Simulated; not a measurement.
ZrAl$_{3}$:
```
ZrAl3
1.0
    4.10420     0.00000     0.00000
    0.00000     4.10420     0.00000
    0.00000     0.00000     4.10420
Zr Al
1 3
Cartesian
  0.00000   0.00000   0.00000
  0.00000   2.05210   2.05210
  2.05210   0.00000   2.05210
  2.05210   2.05210   0.00000
```

Relaxed with PBE.

### Question
List the phonon frequencies at the special points (DFPT on a 3×3×3 q-mesh, Fourier-interpolated; the unnamed program at the PBE level (PAW)).

### Answer
In cm⁻¹; no LO–TO term at Γ, as the run had none.

| q | frequencies |
|---|---|
| Γ | 0 0 0 207 207 207 273 273 273 319 319 319 |
| X | 137 137 151 178 178 207 279 279 283 286 286 288 |
| M | 148 148 156 166 212 225 240 260 260 304 304 323 |
| R | 138 138 156 156 156 250 250 250 255 329 329 329 |

Space group Pm-3m (Cu3Au type). The workflow started from a Materials Project entry (that database holds measured and hypothetical structures alike); the Crystallography Open Database copy checked does not list it. COD files the formula under space group No. 139, so this cell is another polymorph or a model. With Zr and Al taken as one species the cell has the higher symmetry Fm-3m, so it may be an ordered model of a mixed-site phase. Its standing as an ambient phase is unchecked. The PBE relaxation kept the symmetry of its start; phonons on a q-mesh show no instability. No spin polarisation was allowed. As this level gives no gap, phonon frequencies hold no LO–TO term and depend on the k-mesh and smearing (Fermi–Dirac, 0.1 eV here).

Potentials: the later of the program's two PAW sets.
